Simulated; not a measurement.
According to LDA in a plane-wave PAW code, Re in the dhcp (α-La type) structure (P6_3/mmc) relaxes to a = 2.738 Å, c = 8.824 Å. Re on 2a has 12 nearest neighbours from 2.71 Å (cuboctahedral); Re on 2c has 12 nearest neighbours from 2.71 Å (anticuboctahedral).

Electronic character: metallic (no gap).

The workflow started from a Materials Project entry (that database holds measured and hypothetical structures alike). Its sites differ from those of the usual phase in this space group: another stacking or structure type. The cell was relaxed with LDA under the symmetry of its start; its stability against distortions is not shown here. No spin polarisation was allowed. Axis ratios of metals converge slowly with the k-mesh, so a and c are less sure than the volume. Scalar-relativistic: spin–orbit coupling is off unless named, which matters more the heavier the elements.

Potentials: the earlier of the program's two PAW sets. The files were generated under PBE; for other functionals the program regenerates the frozen cores, and for LDA and PBEsol the local potential too.
